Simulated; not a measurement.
An unnamed-code run. Input:

Unnamed-code input:
```yaml
crystal:
  lattice:
    - [4.1864637209, 0.0, 0.0]
    - [-2.0932318604, 3.6255839343, 0.0]
    - [0.0, 0.0, 7.1740549516]
  atoms:
    - { symbol: Mg, position: [0.0, 0.0, 0.0] }
    - { symbol: I, position: [0.3333333333, 0.6666666667, 0.2319991336] }
    - { symbol: I, position: [0.6666666667, 0.3333333333, 0.7680008664] }
kpoints:
  mp_grid: { grid: [8, 8, 4] }
hamiltonian:
  xc: r2scan
  pseudopotentials: { kind: paw }
scf:
  occupations: { method: gaussian, width: 0.01 }
relax:
  f_tol: 0.01
  max_steps: 60
  cell: { stress_tol: 0.004 }
output: { eigenvalues: true }
```

Output (shortened):

```
Relaxation: its limit of steps is 60 (relax.max_steps)
Pseudopotentials: kind: paw
Pseudopotential: Mg, paw, valence charge 10
Pseudopotential: I, paw, valence charge 17
Functional definition: r2SCAN
Crystal: 3 atoms, lattice volume = 108.891 Å³
Basis set: ecut = 500 eV, 2769 PW (Γ), exchange–correlation on 128×128×216 points (64 copies of the dense FFT grid, shifted against one another)
Bands: 27, of which v1, the nominal top of the filled ones, is band 22 counted from 1 (21 counted from 0)
Symmetry: 12 space group operations
Space group: P-3m1 (ITA 164), of the structure as read, at distance tolerance 4.8e-5 Å
k-points: 35 of 256
PAW frozen core: Mg, regenerated for the run's functional
PAW frozen core: I, regenerated for the run's functional
Initial wavefunctions: pseudopotential atomic-orbital guess
Eigensolver: davidson
Functional: x = r2scan, c = r2scan; τ floored in thin density (d = 2e-4 eV/Å³)
all-band conjugate gradients solve this SCF's bands
SCF 1 converged in 6 iterations: F = -16986.141983 eV  dr2 = 4.69e-8
relax step   1: F+E_penalty+E_count = -16986.14198264 eV  Δ(F+E_penalty+E_count) = +0.000e0 eV  max|allowed force component| = 8.203e-3 eV/Å  Δτ_max = 0.0000 Å  P = +0.024 GPa  Ω = 108.891 Å³  (6 SCF iters, dr2 threshold 1.00e-7 eV, accepted)
density extrapolation: transplant  |δρ|_rms = 3.016e-2 e/Å³  SAD shift = 9.605e-3 e/Å³
Crystal: 3 atoms, lattice volume = 108.834 Å³
Initial density: handed on by an earlier stage of this run
Initial wavefunctions: those handed on with the density
SCF 2 converged in 5 iterations: F = -16986.141984 eV  dr2 = 1.55e-9
relax step   2: F+E_penalty+E_count = -16986.14198445 eV  Δ(F+E_penalty+E_count) = -1.809e-6 eV  max|allowed force component| = 8.801e-3 eV/Å  Δτ_max = 0.0035 Å  P = -0.011 GPa  Ω = 108.834 Å³  energy of the carried Pulay correction = +7.914e-6 eV  (5 SCF …
density extrapolation: transplant  |δρ|_rms = 3.017e-2 e/Å³  SAD shift = 5.768e-3 e/Å³
Crystal: 3 atoms, lattice volume = 108.893 Å³
SCF 3 converged in 8 iterations: F = -16986.141994 eV  dr2 = 1.08e-13
relax step   3: F+E_penalty+E_count = -16986.14199425 eV  Δ(F+E_penalty+E_count) = -1.161e-5 eV  max|allowed force component| = 4.120e-5 eV/Å  Δτ_max = 0.0014 Å  P = +0.003 GPa  Ω = 108.893 Å³  energy of the carried Pulay correction = -3.598e-7 eV  (8 SCF iters, accepted)
Crystal: 3 atoms, lattice volume = 108.893 Å³
Initial wavefunctions: pseudopotential atomic-orbital guess (no wavefunctions were taken with the density)
SCF 4 converged in 10 iterations: F = -16986.141994 eV  dr2 = 1.36e-16
relax step   4: F+E_penalty+E_count = -16986.14199425 eV  Δ(F+E_penalty+E_count) = -3.638e-12 eV  max|allowed force component| = 4.132e-5 eV/Å  Δτ_max = 0.0000 Å  P = +0.003 GPa  Ω = 108.893 Å³  stress off target by 3.74e-3 GPa  SCF on the basis re-selected …
SCF converged after 10 iterations
Stability not checked: this state was not tested for a lower state beside it, because too few of the mixer's solves of this state at the end of the SCF gave a …
Free energy (F): -16986.141994 eV
Harris-Foulkes:  -16986.141994 eV  (|F-HF|=3.64e-12)
Internal energy: -16986.141994 eV  (E = F + TS)
E sigma→0 (E₀):  -16986.141994 eV
Fermi energy:    5.953050 eV
--- Per-component energies (eV) ---
  E_band       = -1197.624836
  E_kinetic    = 452.801042
  E_local      = -6120.493406  (includes V_loc(G=0)·N_el)
  E_nonlocal   = -84.946860
  E_hartree    = 2878.131922
  E_xc         = -268.954203
  E_vxc        = -318.544089  (∫ρ·V_xc dr)
  E_paw        = -9975.313191  (= ΣΔE_a)
  E_vpaw       = -901.560689  (= ΣTr[D̂ρ^β])
  E_aug_tail   = -0.000061  (compensation charges beyond the density's cutoff)
  E_vtau       = 18.855383  (kinetic-family band-sum trace: ∫τ·v_τ [+ j·A + Jᵃ·Aᵃ] dr)
  E_ewald      = -3867.487135
  E_core_change = 0.119898  (= ΣΔE_core)
  E_smearing   =  0.000000  (= −TS)
  E_closure    = 0.000000  (closes the sum)
  Σ components = -16986.141994   (vs F -16986.141994, Δ=0.00e0)
--- Forces (eV/Å), atoms counted from 1 ---
  atom   1  Mg     0.00000000     0.00000000     0.00000000
  atom   2  I      0.00000000     0.00000000     0.00004132
  atom   3  I      0.00000000     0.00000000    -0.00004132
  max |Σ_I F_I| component: 4.63e-18 eV/Å
--- Stress (GPa, compression-positive) ---
        0.003738       0.000000       0.000000
        0.000000       0.003738       0.000000
        0.000000       0.000000       0.002955
  P = ⅓ Tr σ = 0.0035 GPa (0.035 kbar)
  The stress holds the Pulay correction. Without it, at fixed plane waves, as pw.x and ABINIT print it: P = -0.0187 GPa
  The stress includes an estimate of the error left by incomplete SCF convergence (largest component  0.0000 GPa …
--- Band table (eV; the first three rows and the last of 35) ---
  k-point 0: bands = ["-74.2357", "-40.5282", "-40.5282", "-40.5277", "-40.5277", "-40.5153", "-40.5153", "-40.5148", "-40.5148", "-40.5085", "-40.5082", "-39.3318", "-39.3312", "-39.3312", "-8.3874", "-7.7232", "0.5939", "3.4793", "3.4793", "3.7859", …
  k-point 1: bands = ["-74.2357", "-40.5282", "-40.5282", "-40.5277", "-40.5277", "-40.5153", "-40.5153", "-40.5149", "-40.5149", "-40.5084", "-40.5083", "-39.3318", "-39.3312", "-39.3312", "-8.3465", "-7.7785", "0.8495", "3.2813", "3.5046", "3.5046", …
  k-point 2: bands = ["-74.2357", "-40.5282", "-40.5282", "-40.5277", "-40.5277", "-40.5152", "-40.5152", "-40.5149", "-40.5149", "-40.5084", "-40.5083", "-39.3318", "-39.3312", "-39.3312", "-8.2963", "-7.8430", "1.2222", "2.7006", "3.5354", "3.5354", …
  k-point 34: bands = ["-74.2357", "-40.5277", "-40.5275", "-40.5272", "-40.5272", "-40.5155", "-40.5154", "-40.5153", "-40.5149", "-40.5078", "-40.5078", "-39.3323", "-39.3319", "-39.3311", "-7.5616", "-7.5052", "0.6865", "1.1740", "1.5076", "2.0263", …
  band table: 27 of 27 bands, residual norms ≤ 1.0e-3 eV
--- Relaxed structure (3 steps of the walk, 2 accepted, 1 SCFs on fresh bases) ---
  F+E_penalty+E_count = -16986.14199425 eV   max|allowed force component| = 4.132e-5 eV/Å   (the final SCF, on the basis selected at the relaxed cell)
to start a new deck from the relaxed geometry:
  cell:  # Å, volume = 108.8933 Å³
    - [4.186343563281368, -2.8866567865636054e-11, 0.0]
    - [-2.0931717816156845, 3.625479874785566, 0.0]
    - [0.0, 0.0, 7.174648403135433]
  atoms:
    - { symbol: Mg, position: [0.0, 0.0, -9.055679078826712e-72] }
    - { symbol: I, position: [0.33333333333333326, 0.6666666666666666, 0.2321933540983156] }
    - { symbol: I, position: [0.6666666666666666, 0.33333333333333337, 0.7678066459016843] }
```

Cost: around 80 core-seconds (rough) on shared cores.

Symmetry was held in the r²SCAN relaxation. A crystal of weakly bound layers computed without a dispersion correction: the cell and the soft elastic constants depend strongly on that. Spin–orbit coupling is left out wherever it is not named.

Potentials: the later of the program's two PAW sets.

The unnamed code is a plane-wave DFT program.
